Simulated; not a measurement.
## Li3HfC2 and its competing phases

Theory: DFT PBE, scalar-relativistic, plane waves, PAW. All cells share a 420 eV cutoff and Γ-centred k meshes spaced at most about 0.3 Å⁻¹ (about 0.25 or finer for metals, 2π included). No spin polarisation.

Energies over the elements count from the elements' standard structures at the same level, with no fitted energy shifts.

These are static total energies at zero pressure. Spin–orbit coupling, which can matter for Hf, is left out. In LiC6 P6/mmm an odd number of electrons in the primitive cell allows no gap without spin; a larger cell or a magnetic state could open one. The reference form of C is held partly by dispersion forces, which this level lacks.

The competitors are the elements and 4 reference phases of this chemical system (from databases or known types: HfC, LiC, LiC12, LiC6), relaxed at the same level; other known phases may be missing.

The candidate was reached from: NdAl3Ni2 type (P6/mmm).

```xyz
6
Lattice="4.4103 0.0000 0.0000 -2.2051 3.8194 0.0000 0.0000 0.0000 3.6415" Properties=species:S:1:pos:R:3 pbc="T T T"
Li    2.2051    0.0000    1.8207
Li    1.1026    1.9097    1.8207
Li   -1.1026    1.9097    1.8207
Hf    0.0000    0.0000    0.0000
C     2.2051    1.2731    0.0000
C     0.0000    2.5463    0.0000
```

Task: Is it stable, and against what?

Result: Not stable. Its formation energy is 0.679 eV/atom. The lowest competing mixture at this composition is this:

| phase | space group | source | share of atoms | ΔE_f (eV/atom) |
| --- | --- | --- | --- | --- |
| Li | - | element | 0.4722 | -0.0036 |
| HfC | Fm-3m (No. 225) | Materials Project | 0.3333 | -0.918 |
| LiC6 | P6/mmm (No. 191) | Materials Project | 0.1944 | -0.009 |

The lowest database cell of Li (-0.0036) lies slightly below the reference, hence the non-zero entry.

The mixture lies at -0.309 eV/atom, and the candidate lies 0.99 eV/atom above it. The candidate matches no cell in the subsets of the Crystallography Open Database and the Materials Project at hand. A phase this far over the hull is unlikely to be made.
